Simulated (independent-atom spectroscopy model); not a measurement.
Model calculation of the specular X-ray reflectivity by Parratt recursion with Névot-Croce roughness and Henke factors; no beam divergence or background; θ is the grazing angle of incidence, not 2θ. Photon energy 8047.8 eV (λ = 1.5406 Å).

**Question.** A film of Fe lies on InP (density 4.81 g/cm³, roughness 0.33 nm). What thickness, density and surface roughness give this curve?

| θ (°) | log₁₀ R |
| --- | --- |
| 0.1 | -0.03 |
| 0.15 | -0.05 |
| 0.2 | -0.07 |
| 0.25 | -0.10 |
| 0.3 | -0.16 |
| 0.35 | -0.30 |
| 0.4 | -0.54 |
| 0.45 | -0.95 |
| 0.5 | -1.56 |
| 0.55 | -1.92 |
| 0.6 | -1.82 |
| 0.65 | -1.82 |
| 0.7 | -1.96 |
| 0.75 | -2.25 |
| 0.8 | -2.67 |
| 0.85 | -2.96 |
| 0.9 | -2.83 |
| 0.95 | -2.70 |
| 1 | -2.70 |
| 1.05 | -2.84 |
| 1.1 | -3.11 |
| 1.15 | -3.50 |
| 1.2 | -3.72 |
| 1.25 | -3.54 |
| 1.3 | -3.38 |
| 1.35 | -3.35 |
| 1.4 | -3.46 |
| 1.45 | -3.70 |
| 1.5 | -4.07 |
| 1.55 | -4.36 |
| 1.6 | -4.19 |
| 1.65 | -3.98 |
| 1.7 | -3.91 |
| 1.75 | -3.97 |
| 1.8 | -4.17 |
| 1.85 | -4.51 |
| 1.9 | -4.90 |
| 1.95 | -4.83 |
| 2 | -4.56 |
| 2.05 | -4.43 |
| 2.1 | -4.45 |
| 2.15 | -4.59 |
| 2.2 | -4.89 |
| 2.25 | -5.33 |
| 2.3 | -5.47 |
| 2.35 | -5.16 |
| 2.4 | -4.96 |
| 2.45 | -4.92 |
| 2.5 | -5.01 |
| 2.55 | -5.25 |
| 2.6 | -5.66 |
| 2.65 | -6.08 |
| 2.7 | -5.81 |
| 2.75 | -5.52 |
| 2.8 | -5.40 |
| 2.85 | -5.44 |
| 2.9 | -5.61 |
| 2.95 | -5.97 |
| 3 | -6.52 |
| 3.05 | -6.53 |

**Answer.** The curve was made with thickness 11.8 nm, density 7.54 g/cm³ and roughness 0.39 nm. In a fit the fringe spacing fixes the thickness, the fringe contrast, and the critical angle where the film's is the higher one, the density, and the decay at high angle the roughness. Three successive clear minima on this grid, from 1.9° to 2.65°, give λ/(2Δsin θ) ≈ 12 nm without a refraction correction.
